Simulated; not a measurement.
Crystals of one structure type (CdI2 type), relaxed and computed with plane-wave PAW r²SCAN+D4.

| crystal | a (Å) | V (Å³/atom) | ΔH_f (eV/atom) | B₀ by P(V) fit (GPa) | gap (eV) |
|---|---|---|---|---|---|
| TiS2 | 3.415 | 19.49 | -1.52 | 28.3 | 0.17 |
| ZrS2 | 3.680 | 23.20 | -1.81 | 23.3 | 1.26 |
| SnS2 | 3.663 | 23.27 | -0.52 | 22.2 | 1.79 |
| TaS2 | [?] | [?] | [?] | [?] | [?] |

Problem. Complete the blanks.

Solution. 
- TaS2, a (Å): 3.370
- TaS2, V (Å³/atom): 19.71
- TaS2, ΔH_f (eV/atom): -1.20
- TaS2, B₀ by P(V) fit (GPa): 31.4
- TaS2, gap (eV): none

All cells were relaxed under the symmetry of their starts (and spin orders); stability against distortions was not tested throughout. Rows with no word on spin ran without spin polarisation. Spin–orbit coupling is left out wherever it is not named.

Potentials: the later of the program's two PAW sets.

Formation energies count from the lowest solids of the elements computed at the same level, not from gases.
